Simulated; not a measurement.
# What DFT gives for Rb2NaMnO4

```xyz
16
Lattice="5.8655 0.1207 0.0482 0.1222 5.9445 -0.1439 -0.2410 -0.1974 7.6314" Properties=species:S:1:pos:R:3 pbc="T T T"
Rb    1.7869    1.3712    3.7915
Rb    4.1031    4.5170    3.7469
Rb    4.8570    1.4347    6.2057
Rb    0.9217    4.4926    1.1812
Mn    4.5996    1.4409    2.0352
Mn    1.2341    4.3268    5.5768
Na    2.2076    1.6170    0.1380
Na    3.5572    4.4056    7.3100
O     4.7539    1.4695    3.6750
O     1.0460    4.3982    4.0356
O     0.2675    1.4938    1.1996
O     5.4383    4.4289    6.1522
O     3.8065    0.1870    1.3570
O     2.0396    2.8516    6.2935
O     2.0225    5.7903    6.1775
O     3.7499    3.0089    1.2194
```

Single point with PBE, collinear spin. Cutoff 420 eV, PAW datasets, 3×3×3 (shifted by 0.5, 0, 0.5 steps) k mesh, fermi-dirac filling (width 0.1 eV).

Magnetic state (reached from a saved solution, and it need not be the lowest): Mn5 up, Mn6 down.

Problem. What do density and ELF say about some of the short contacts?

Solution. Mn–O at 1.55 Å: least valence density 2.03 e/Å³ and ELF 0.45 there. Na–O at 2.06 Å: least valence density 0.28 e/Å³ and ELF 0.05 there, a closed-shell (ionic or weak) contact. Rb–O at 2.53 Å: least valence density 0.23 e/Å³ and ELF 0.07 there, a closed-shell (ionic or weak) contact. Both are smooth PAW fields, read partly inside the augmentation spheres.

Problem. What does the stress say?

Solution. The pressure is 3.9 GPa (compression positive), so with the atoms held at these fractions the cell would first expand; the forces are large, so a full relaxation may end otherwise. The principal stresses -1.6, 2.4, 10.9 GPa differ, so its shape would change too.

Problem. Which orbitals make up the band edges?

Solution. Within 0.7 eV of the edges, the states project mainly on O p (50 %) and Mn d (46 %) below the gap and on Mn d (56 %) and O p (38 %) above it.

Problem. Which atom feels the largest force, and which way?

Solution. The largest is on Mn6: 6.17 eV/Å, components (-0.15, -0.51, 6.15). It makes 171° with the line to a nearest neighbour, O10 at 1.55 Å, pointing away from it.

Problem. How large are the moments?

Solution. Mn5 +1.35, Mn6 -1.27 μB of spin moment in small spheres round the atoms, which read low; net size 0.01 μB a cell.

Problem. Metal or insulator? Give the gap.

Solution. The gap on the k mesh is 1.04 eV; the mesh may miss the band edges, so the true gap of this level can be smaller.

Problem. Is it stable against the elements?

Solution. -1.60 eV an atom against the elements' usual phases (free molecules for gases, crystals otherwise, with no correction for O₂ or N₂), so it is bound against them; other compounds may still compete. Relaxing would lower it.

Origin: a strained cell with displaced atoms, so it need not be a known compound. Caveats: an odd or shifted mesh can miss the band edges, so this level's true gap may be smaller; atoms or cell far from equilibrium.

Cost: the run behind this (16 atoms in its input) needed 65 s on 2 threads (processor not recorded). The program was a development build.
